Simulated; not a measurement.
GaAs3 and its competing phases

Theory: DFT PBE, scalar-relativistic, plane waves, PAW. All cells share a 420 eV cutoff and Γ-centred k meshes spaced about 0.3 Å⁻¹ or finer (0.25 for metals, 2π included). No spin polarisation.

The zero of energy is the elements' standard structures at the same level; no fitted shifts are applied.

Temperature and zero-point effects are left out. Weakly bound directions are ill-defined at this level, which has no dispersion term (GaAs3 P3m1). The reference form of As is held partly by dispersion forces, which this level lacks.

The competitors are the elements and 2 reference phases of this chemical system (from databases or known types: Ga3As, GaAs), relaxed at the same level; other known phases may be missing.

The candidate was reached from: a cell proposed by chemical analogy.

```cif
data_structure
_symmetry_space_group_name_H-M 'P 1'
_symmetry_Int_Tables_number 1
_cell_length_a 3.9683
_cell_length_b 3.9683
_cell_length_c 13.4545
_cell_angle_alpha 90.000
_cell_angle_beta 90.000
_cell_angle_gamma 120.000
_cell_volume 183.49
loop_
_atom_site_label
_atom_site_type_symbol
_atom_site_fract_x
_atom_site_fract_y
_atom_site_fract_z
_atom_site_occupancy
Ga1 Ga 0.33333 0.66667 0.08436 1
Ga2 Ga 0.66667 0.33333 0.33438 1
As1 As 0.33333 0.66667 0.27248 1
As2 As 0.66667 0.33333 0.52297 1
As3 As 0.00000 0.00000 0.01553 1
As4 As 0.00000 0.00000 0.61083 1
As5 As 0.33333 0.66667 0.76240 1
As6 As 0.66667 0.33333 0.85505 1
```

Question: Where does it stand against these competitors?

Answer: Not stable. Its formation energy is -0.083 eV/atom. The lowest competing mixture at this composition is this:

```json
{"phase": "As", "space group": "-", "source": "element", "share of atoms": "0.5000", "ΔE_f (eV/atom)": "-0.0010"}
{"phase": "GaAs", "space group": "F-43m (No. 216)", "source": "COD", "share of atoms": "0.5000", "ΔE_f (eV/atom)": "-0.352"}
```

The lowest database cell of As (-0.0010) lies slightly below the reference, hence the non-zero entry.

The mixture lies at -0.176 eV/atom, and the candidate lies 93 meV/atom above it. The candidate matches no cell in the subsets of the Crystallography Open Database and the Materials Project at hand. It is metastable at best. Phonons aren't part of this comparison. It holds As–As nets (shortest 2.58 Å).
